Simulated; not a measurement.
## Two-dimensional CuC2S2, first-principles data

CuC₂S₂:
```yaml
crystal:
  lattice:
    - [8.75859, 0.00000, 0.00000]
    - [-4.37930, 7.58516, 0.00000]
    - [0.00000, 0.00000, 26.00000]
  atoms:
    - { symbol: C, position: [0.18596, 0.09298, 0.50000] }
    - { symbol: C, position: [0.09298, 0.18596, 0.50000] }
    - { symbol: C, position: [0.90702, 0.09298, 0.50000] }
    - { symbol: C, position: [0.81404, 0.90702, 0.50000] }
    - { symbol: C, position: [0.90702, 0.81404, 0.50000] }
    - { symbol: C, position: [0.09298, 0.90702, 0.50000] }
    - { symbol: S, position: [0.41501, 0.20750, 0.50000] }
    - { symbol: S, position: [0.20750, 0.41501, 0.50000] }
    - { symbol: S, position: [0.79250, 0.20750, 0.50000] }
    - { symbol: S, position: [0.58499, 0.79250, 0.50000] }
    - { symbol: S, position: [0.79250, 0.58499, 0.50000] }
    - { symbol: S, position: [0.20750, 0.79250, 0.50000] }
    - { symbol: Cu, position: [0.50000, 0.00000, 0.50000] }
    - { symbol: Cu, position: [0.50000, 0.50000, 0.50000] }
    - { symbol: Cu, position: [0.00000, 0.50000, 0.50000] }
```
The layer is periodic in x and y and isolated along z.

Method: PBE (plane waves, PAW). Lattice and atoms are relaxed at this level; other levels are named.

Structure:

```yaml
In-plane lattice: a = 8.759 Å
distance_between_the_outermost_nuclei: 0.00 Å
```

Electronic structure:

```yaml
electronic_character: metallic
work_function: 5.25 eV
```

Space group P6/mmm (kagome M3C6X6-type). The layer was typed in or built on a layer type; whether it exists free-standing was not checked. It is flat by the symmetry kept. The cell was relaxed with PBE under the symmetry of its start; its stability against distortions is not shown here. The workflow began spin-polarised and lost its moments.

Potentials: the later of the program's two PAW sets.
